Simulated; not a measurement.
A run. Input:

Input:
```yaml
crystal:
  lattice:
    - [5.1330375687, 0.0, 0.0]
    - [-2.5665187843, 4.4453409331, 0.0]
    - [0.0, 0.0, 8.4383648686]
  atoms:
    - { symbol: Cs, position: [0.3333333333, 0.6666666667, 0.25] }
    - { symbol: Cs, position: [0.6666666667, 0.3333333333, 0.75] }
kpoints:
  mp_grid: { grid: [9, 9, 5] }
  band_path:
    path:
      - [[0.0, 0.0, 0.0], [0.5, 0.0, 0.0], [0.3333333333, 0.3333333333, 0.0], [0.0, 0.0, 0.0], [0.0, 0.0, 0.5], [0.5, 0.0, 0.5], [0.3333333333, 0.3333333333, 0.5], [0.0, 0.0, 0.5]]  # Γ-M-K-Γ-A-L-H-A
      - [[0.5, 0.0, 0.5], [0.5, 0.0, 0.0]]  # L-M
      - [[0.3333333333, 0.3333333333, 0.5], [0.3333333333, 0.3333333333, 0.0]]  # H-K
    npoints: 12
basis: { xc_grid: 2 }
hamiltonian:
  xc: lda
  pseudopotentials: { paw: { folder: ./paw }, kind: paw }
scf:
  n_extra_bands: 8
  convergence: { dr2_threshold: 0.0000000001 }
  occupations: { method: gaussian, width: 0.1 }
checkpoint: { write: metal.run }
output:
  forces: true
  stress: true
  eigenvalues: true
  cutoff_correction: 700 eV
  dos:
    e_range: [-15.0, 12.0]
    de: 0.05
    nscf_kmesh: { grid: [14, 14, 8] }
    projected: { site_lists: { cell: [Cs] } }
```

Output (shortened):

```
Pseudopotential: Cs, paw, valence charge 9
Functional definition: SPW92
Crystal: 2 atoms, lattice volume = 192.547 Å³
Basis set: ecut = 420 eV, 3791 PW (Γ), exchange–correlation on 72×72×120 points (8 copies of the dense FFT grid, shifted against one another)
Bands: 17, of which v1, the nominal top of the filled ones, is band 9 counted from 1 (8 counted from 0)
Symmetry: 24 space group operations
Space group: P63/mmc (ITA 194), of the structure as read, at distance tolerance 5.8e-5 Å
k-points: 36 of 405
SCF iter   1: F=—  HF=-11009.994427 eV  |F-HF|=—  |Δ(HF+E_count)|=         —  Δρ=7.28e-3  dr2=6.33e-2  ethr=3.10e-3  ⟨swp⟩=7.1  Hψ=3941  notcnv=0  defer=1
preconditioner: auto → Kerker (q_TF=auto, 1.838 Å⁻¹)
SCF iter   2: F=—  HF=-11009.976911 eV  |F-HF|=—  |Δ(HF+E_count)|=   1.75e-2  Δρ=4.07e-3  dr2=2.88e-2  ethr=3.52e-4  ⟨swp⟩=1.1  Hψ=902  notcnv=0  defer=1
SCF iter   3: F=—  HF=-11009.964114 eV  |F-HF|=—  |Δ(HF+E_count)|=   1.28e-2  Δρ=8.53e-4  dr2=1.19e-3  ethr=1.60e-4  ⟨swp⟩=3.0  Hψ=981  notcnv=0  defer=1
SCF iter   4: F=—  HF=-11009.964337 eV  |F-HF|=—  |Δ(HF+E_count)|=   2.23e-4  Δρ=2.31e-4  dr2=1.72e-4  ethr=6.63e-6  ⟨swp⟩=2.1  Hψ=867  notcnv=0  defer=1
SCF iter   5: F=—  HF=-11009.964264 eV  |F-HF|=—  |Δ(HF+E_count)|=   7.25e-5  Δρ=5.83e-5  dr2=1.01e-5  ethr=9.57e-7  ⟨swp⟩=2.4  Hψ=856  notcnv=0  defer=1
SCF iter   6: F=—  HF=-11009.964271 eV  |F-HF|=—  |Δ(HF+E_count)|=   6.72e-6  Δρ=1.47e-5  dr2=1.05e-6  ethr=5.61e-8  ⟨swp⟩=2.1  Hψ=822  notcnv=0  defer=1
SCF iter   7: F=—  HF=-11009.964247 eV  |F-HF|=—  |Δ(HF+E_count)|=   2.44e-5  Δρ=3.46e-6  dr2=6.78e-8  ethr=5.84e-9  ⟨swp⟩=2.3  Hψ=702  notcnv=0  defer=1
SCF iter   8: F=—  HF=-11009.964247 eV  |F-HF|=—  |Δ(HF+E_count)|=   3.10e-8  Δρ=1.38e-6  dr2=8.80e-9  ethr=3.77e-10  ⟨swp⟩=2.2  Hψ=684  notcnv=0  defer=1
SCF iter  10: F=-11009.964247 eV  HF=-11009.964247 eV  |F-HF|=2.00e-11  |Δ(HF+E_count)|=  1.78e-10  Δρ=7.58e-8  dr2=2.13e-11  ethr=1.00e-12  ⟨swp⟩=9.9  Hψ=2795  notcnv=0
SCF 1 converged in 10 iterations: F = -11009.964247 eV  dr2 = 2.13e-11
NSCF: frozen V_eff on 111 k-points
NSCF: frozen V_eff on 120 k-points
SCF converged after 10 iterations
Free energy (F): -11009.964247 eV
Harris-Foulkes:  -11009.964247 eV  (|F-HF|=2.00e-11)
Internal energy: -11009.954679 eV  (E = F + TS)
E sigma→0 (E₀):  -11009.959463 eV
Entropy (-TS):   -0.009568 eV (-4.784 meV/atom)
Estimated correction to a cutoff of 700 eV: -0.000161 eV
Fermi energy:    2.827272 eV
--- Per-component energies (eV) ---
  E_band       = -171.933912
  E_kinetic    = 286.313355
  E_local      = -713.836327  (includes V_loc(G=0)·N_el)
  E_nonlocal   = 50.271789
  E_hartree    = 248.437909
  E_xc         = -353.687030
  E_vxc        = -272.381168  (∫ρ·V_xc dr)
  E_paw        = -9792.993466  (= ΣΔE_a)
  E_vpaw       = -19.177426  (= ΣTr[D̂ρ^β])
  E_aug_tail   = -0.000008  (compensation charges beyond the density's cutoff)
  E_ewald      = -735.002021
  E_core_change = 0.541119  (= ΣΔE_core)
  E_smearing   = -0.009568  (= −TS)
  E_closure    = 0.000000  (closes the sum)
  Σ components = -11009.964247   (vs F -11009.964247, Δ=0.00e0)
  [band-id]    e_kinetic+e_local+e_nonlocal+2·e_hartree+e_vxc+e_vpaw+e_augmentation_tail = -171.933968   (vs E_band -171.933912, Δ=-5.57e-5)
--- Forces (eV/Å), atoms counted from 1 ---
  atom   1  Cs     0.00000000     0.00000000     0.00000000
  atom   2  Cs     0.00000000     0.00000000     0.00000000
  max |Σ_I F_I| component: 1.16e-18 eV/Å
--- Stress (GPa, compression-positive) ---
       -0.000794       0.000000       0.000000
        0.000000      -0.000794       0.000000
        0.000000       0.000000      -0.001482
  P = ⅓ Tr σ = -0.0010 GPa (-0.010 kbar)
--- Band table (eV; the first three rows and the last of 36) ---
  k-point 0: bands = ["-20.9761", "-20.9624", "-7.8527", "-7.6342", "-7.6342", "-7.6041", "-7.6020", "-7.6020", "0.9521", "2.6810", "3.8396", "5.2543", "5.2706", "5.2706", "5.6244", "5.6244", "6.0680"]
  k-point 1: bands = ["-20.9748", "-20.9637", "-7.8302", "-7.6311", "-7.6311", "-7.6292", "-7.6051", "-7.6051", "1.0779", "2.4404", "3.9697", "5.0828", "5.2387", "5.2387", "5.5216", "5.5216", "6.2571"]
  k-point 2: bands = ["-20.9714", "-20.9671", "-7.7701", "-7.6934", "-7.6231", "-7.6231", "-7.6131", "-7.6131", "1.4309", "1.9344", "4.2793", "4.6892", "5.2399", "5.2399", "5.3455", "5.3455", "6.6874"]
  k-point 35: bands = ["-20.9583", "-20.9583", "-7.7991", "-7.7991", "-7.7660", "-7.7433", "-7.6526", "-7.6526", "3.6377", "3.6433", "3.6433", "3.6748", "4.1241", "4.1241", "5.4588", "5.9215", "6.6775"]
```

Cost: very roughly 30 core-seconds on shared cores.

Space group P6_3/mmc (hcp (Mg type)). The workflow started from a Materials Project entry (that database holds measured and hypothetical structures alike); the Crystallography Open Database copy checked does not list it. It is not the phase usual at ambient conditions (space group No. 229). The cell was relaxed with LDA under the symmetry of its start; its stability against distortions is not shown here. Spin–orbit coupling is left out wherever it is not named.

Potentials: the earlier of the program's two PAW sets. The files were generated under PBE; for other functionals the program regenerates the frozen cores, and for LDA and PBEsol the local potential too.

The program is a plane-wave DFT code.
